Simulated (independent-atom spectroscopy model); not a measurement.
**Ion backscattering of BeNi₃**

Material: BeNi₃, density 7.69 g/cm³ (from a DFT-relaxed cell). Simulated ion backscattering from a thin film (Rutherford cross sections with L'Ecuyer screening, mean atomic weights, no energy loss or resonances); ideal resolution, and atoms about as light as the ion give no peak.

Conditions: 0.1 MeV ¹H ions, scattering angle 150°.

| energy (keV) | assignment | relative intensity | kinematic factor | cross section (b/sr) |
| --- | --- | --- | --- | --- |
| 65.8 | Be | 0.69 | 0.6577 | 2.32 |
| 93.8 | Ni | 100.0 | 0.9380 | 112 |

Question: How do the shares of the listed intensity compare with the atomic fractions?

Answer: Ni: 99.3 % of the intensity, 75.0 % of the atoms; Be: 0.7 % of the intensity, 25.0 % of the atoms. The Rutherford cross section grows roughly as Z².
